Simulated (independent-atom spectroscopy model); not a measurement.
Model calculation of the angle-resolved photoelectron peak ratio of a uniform film on a substrate, with effective attenuation lengths from TPP-2M inelastic mean free paths (nominal band gaps) corrected for elastic scattering by the single-scattering albedo, Dirac-Hartree-Slater cross sections, magic-angle geometry in the dipole approximation. Angles are from the surface normal. Film NiO (6.2 g/cm³) on Si (2.33 g/cm³), photon energy 1486.7 eV, peaks Ni 2p3/2 (film) and Si 2s (substrate).

Attenuation lengths: 1.05 nm for the film peak in the film, 1.99 nm for the substrate peak in the film and 2.75 nm in the substrate.

Question: The model is R = R∞·[1 − exp(−d/(L_f cos θ))]/exp(−d/(L_s cos θ)), with L_f and L_s the lengths of the film and substrate peaks in the film, and R∞ = 5.671 the ratio of the two bulk signals. How thick is the film?

```
emission angle (°)  film/substrate ratio
                 0                  6.40
                10                  6.51
                20                  6.86
                30                  7.53
                40                  8.70
                45                  9.58
                50                  10.8
                55                  12.5
```

Answer: d = 1.1 nm. At normal emission 1 − exp(−d/L_f) = 0.649 and exp(−d/L_s) = 0.575, which gives R ≈ 6.40.
